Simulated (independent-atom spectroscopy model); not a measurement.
Simulated: angle-resolved photoelectron peak ratio of a uniform film on a substrate, with effective attenuation lengths from TPP-2M inelastic mean free paths (nominal band gaps) corrected for elastic scattering by the single-scattering albedo, Dirac-Hartree-Slater cross sections, magic-angle geometry in the dipole approximation. Angles are from the surface normal. Film GaN (6.04 g/cm³) on SiO₂ (2.2 g/cm³), photon energy 5414.7 eV, peaks Ga 2s (film) and Si 1s (substrate).

Attenuation lengths: 5.41 nm for the film peak in the film, 4.78 nm for the substrate peak in the film and 8.08 nm in the substrate.

**Question.** The model is R = R∞·[1 − exp(−d/(L_f cos θ))]/exp(−d/(L_s cos θ)), with L_f and L_s the lengths of the film and substrate peaks in the film, and R∞ = 1.150 the ratio of the two bulk signals. How thick is the film?

```tsv
emission angle (°)	film/substrate ratio
0	0.0799
10	0.0811
20	0.0852
30	0.0928
40	0.106
45	0.115
50	0.127
55	0.144
```

**Answer.** d = 0.36 nm. At normal emission 1 − exp(−d/L_f) = 0.0644 and exp(−d/L_s) = 0.927, which gives R ≈ 0.0799.
